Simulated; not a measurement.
# Property card for Mn3Si

Mn$_{3}$Si:
```
Mn3Si
1.0
    2.89582     0.00000     0.00000
    0.00000     2.89582     0.00000
    0.00000     0.00000     5.57052
Mn Si
3 1
Direct
  0.00000   0.00000   0.73229
  0.00000   0.00000   0.26771
  0.50000   0.50000   0.00000
  0.50000   0.50000   0.50000
```
The run is spin-polarised; directions of the spins, atom by atom: ↓ ↓ ↑ 0.

Space group P4/mmm (No. 123); conventional cell a = 2.8958 Å, b = 2.8958 Å, c = 5.5705 Å, α = 90.00°, β = 90.00°, γ = 90.00°.

Method: plane-wave PAW r²SCAN. Geometry: relaxed at this level of theory. Other levels are named where they apply.

Cell and energy:

| Quantity | Value |
|---|---|
| Volume per atom | 11.68 Å³ |
| Density | 6.86 g/cm³ |
| Formation energy from the elements (no fitted shifts) | -0.076 eV/atom |

Electronic structure:

| Property | Value |
|---|---|
| Electronic character | metallic (no gap) |
| Density of states at the Fermi level | 0.41 states/eV per atom (mean over ±0.08 eV) |

Magnetism:

| Item | Result |
|---|---|
| Magnetic order | ferrimagnetic |
| Net moment | 0.27 μB per atom |

Charges:

| Item | Value |
|---|---|
| Bader charges | Mn -0.09 to +0.37, Si -0.19 e |

The workflow started from a Materials Project entry (that database holds measured and hypothetical structures alike); the Crystallography Open Database copy checked does not list it. COD files the formula under space group No. 225. Its standing as an ambient phase is unchecked. The cell was relaxed with r²SCAN under the symmetry of its start, which this spin order keeps; its stability against distortions is not shown here. The final state is ferrimagnetic, chosen from 5 collinear starts compared on coarse meshes (ties went to the first, and starts can fall back to one state), not a proven ground state. Other orbital occupations within this spin state were not tried. For itinerant 3d metals, meta-GGAs of the SCAN family and hybrids are commonly reported to give too large moments. The references are the lowest solids computed at this level, not always the standard phases. The manganese reference at this level is a Cmcm phase, not α-Mn.

Potentials: the later of the program's two PAW sets.
